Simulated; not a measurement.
Cs$_{2}$HgSe$_{2}$ in space group Pbam (No. 55; Hg on 2a, Cs on 4h, Se on 4g) at seven volumes, r²SCAN in a plane-wave PAW code, shape and atoms relaxed at each. One row is withheld.

```tsv
V (Å³/atom)	P (GPa)	gap on the k-mesh (eV)
38.039	1.63	2.35
39.293	0.98	2.32
40.548	?	?
41.802	0.00	2.27
43.056	-0.38	2.25
44.310	-0.68	2.22
45.564	-0.92	2.19
```

Problem. Fit the shown pressures and predict the withheld one.

Solution. P = (3/2)B₀(x^(7/2) − x^(5/2))[1 + (3/4)(B′ − 4)(x − 1)] with x = (V₀/V)^(2/3). Least squares on the six rows gives V₀ = 41.783 Å³/atom, B₀ = 13.5 GPa, B′ = 5.40. At V = 40.548, x = 1.0202 and P = 0.44 GPa. The run itself gave 0.44 GPa.

Problem. Do the same for the gap.

Solution. A parabola in y = ln(V/V₀) gives E_g = 2.27 + (-0.9)y + (-1)y² eV; at y = -0.0300 that is 2.30 eV. The run gave 2.30 eV.

The workflow started from an entry of the Crystallography Open Database (COD, 100 K). Its standing as an ambient phase is unchecked. Symmetry was held in the r²SCAN relaxation; whether a distortion lowers the energy is not shown. Spin–orbit coupling is left out wherever it is not named.

Potentials: the later of the program's two PAW sets.
